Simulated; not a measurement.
MoTe2, bilayer, started shifted by a/2 layer, relaxed and computed with two functionals (plane waves, PAW). Both layers are in the distorted 1T′ phase, not 2H; a runs along the zigzag Mo chains, and the thickness is between the outermost nuclei.

```json
[
 {"functional": "PBE+D3(BJ)", "a (Å)": "3.411", "thickness (Å)": "11.06"},
 {"functional": "r²SCAN+D4", "a (Å)": "…", "thickness (Å)": "…"}
]
```

Complete the blanks.


- r²SCAN+D4, a (Å): 3.472
- r²SCAN+D4, thickness (Å): 11.34

All cells were relaxed under the symmetry of their starts (and spin orders); stability against distortions was not tested throughout. Rows with no word on spin ran without spin polarisation. Scalar-relativistic: spin–orbit coupling is off unless named, which matters more the heavier the elements. Constructed layers (a layer type filled with these elements): MoTe2, bilayer, started shifted by a/2 layer; MoTe2, bilayer, started shifted by a/2 layer.

Potentials: the later of the program's two PAW sets.

The program is a plane-wave DFT code.
